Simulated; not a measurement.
Here is the system:

InP:
```xyz
2
Lattice="0.0000 2.9536 2.9536 2.9536 0.0000 2.9536 2.9536 2.9536 0.0000" Properties=species:S:1:pos:R:3 pbc="T T T"
In     0.0000     0.0000     0.0000
P      4.4304     4.4304     4.4304
```

This is the r²SCAN-relaxed structure.

Q: All from DFT-r²SCAN with PAW potentials, unless another level is named. Predict the Bader charges.

A: In +0.97, P -0.97 e.

Space group F-43m (zinc blende). Symmetry was held in the r²SCAN relaxation; of distortions, only those at the zone centre were tested.

Potentials: the earlier of the program's two PAW sets. The files were generated under PBE; for other functionals the program regenerates the frozen cores, and for LDA and PBEsol the local potential too.
